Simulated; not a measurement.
CuCl (zinc blende, space group No. 216) at seven volumes, plane-wave PAW HSE06, scaled uniformly. One row is withheld.

```tsv
V (Å³/atom)	P (GPa)	gap on the k-mesh (eV)
18.399	5.52	2.46
19.006	3.33	2.41
19.612	1.51	2.37
20.219	-0.01	2.33
20.825	-1.27	2.30
21.432	-2.33	2.28
22.038	?	?
```

Question: Fit the shown pressures and predict the withheld one.

Answer: Third-order Birch–Murnaghan: P = (3/2)B₀(x^(7/2) − x^(5/2))[1 + (3/4)(B′ − 4)(x − 1)] with x = (V₀/V)^(2/3). Least squares on the six rows gives V₀ = 20.215 Å³/atom, B₀ = 46.18 GPa, B′ = 5.06. At V = 22.038, x = 0.9441 and P = -3.21 GPa. The run itself gave -3.21 GPa.

Question: Do the same for the gap.

Answer: A parabola in y = ln(V/V₀) gives E_g = 2.33 + (-1.1)y + (3)y² eV; at y = 0.0863 that is 2.26 eV. The run gave 2.26 eV.

Space group F-43m (zinc blende). Symmetry was held in the HSE06 relaxation. No spin polarisation was allowed.

Potentials: the earlier of the program's two PAW sets. The files were generated under PBE; for other functionals the program regenerates the frozen cores, and for LDA and PBEsol the local potential too.
